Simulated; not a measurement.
BaF2 (fluorite, Fm-3m) at seven volumes, PBE (plane waves, PAW), scaled uniformly. One row is withheld.

```tsv
V (Å³/atom)	P (GPa)	gap on the k-mesh (eV)
18.482	6.37	7.15
19.092	3.87	7.00
19.701	1.77	6.87
20.310	0.00	6.73
20.919	-1.49	6.60
21.529	-2.74	6.47
22.138	?	?
```

Fit the shown pressures and predict the withheld one.

P = (3/2)B₀(x^(7/2) − x^(5/2))[1 + (3/4)(B′ − 4)(x − 1)] with x = (V₀/V)^(2/3). Least squares on the six rows gives V₀ = 20.311 Å³/atom, B₀ = 54.0 GPa, B′ = 4.73. At V = 22.138, x = 0.9442 and P = -3.80 GPa. The run itself gave -3.79 GPa.

Do the same for the gap.

A parabola in y = ln(V/V₀) gives E_g = 6.73 + (-4.4)y + (0)y² eV; at y = 0.0861 that is 6.35 eV. The run gave 6.35 eV.

The PBE relaxation kept the symmetry of its start. Spin–orbit coupling is left out wherever it is not named.

Potentials: the later of the program's two PAW sets.
